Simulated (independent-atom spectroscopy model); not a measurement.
Simulated ion backscattering from a thin film (Rutherford cross sections with L'Ecuyer screening, mean atomic weights, no energy loss or resonances); ideal resolution, and atoms about as light as the ion give no peak. Conditions: 2 MeV ⁴He ions, scattering angle 160°.

Question: Which composition gives this spectrum?

```
energy (keV)  relative intensity
        1646                46.6
        1814               100.0
```

In this model the signal per atom, relative to the largest, is 0.291 for the peak at 1646, 1.00 for the peak at 1814.

A. TbBr
B. Tb₅Br₈
C. Tb₆Br₇
D. TbBr₃

Answer: B. Assignments: 1646 Br, 1814 Tb. Intensity over signal per atom gives Br 46.6/0.291 ≈ 160, Tb 100.0/1.00 ≈ 100, in the ratio 8 : 5.
